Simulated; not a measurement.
Crystals of one structure type (zinc blende), relaxed and computed with PBEsol in a plane-wave PAW code; HSE06 gaps on those cells.

| crystal | a (Å) | gap (eV) | G_Hill (GPa) | HSE06 gap (eV) | ε∞ | K_Hill (GPa) |
|---|---|---|---|---|---|---|
| BN | 3.605 | 4.29 | 388 | 5.79 | 4.63 | 385 |
| BP | 4.520 | 1.11 | 163 | 1.94 | 9.30 | 170 |
| BAs | 4.768 | 1.08 | 129 | 1.82 | 9.87 | 140 |
| InP | 5.879 | 0.56 | 32.3 | 1.44 | 11.6 | 66.9 |

All cells were relaxed under the symmetry of their starts (and spin orders); stability against distortions was not tested throughout. Spin–orbit coupling is left out wherever it is not named.

Potentials: the earlier of the program's two PAW sets. The files were generated under PBE; for other functionals the program regenerates the frozen cores, and for LDA and PBEsol the local potential too.
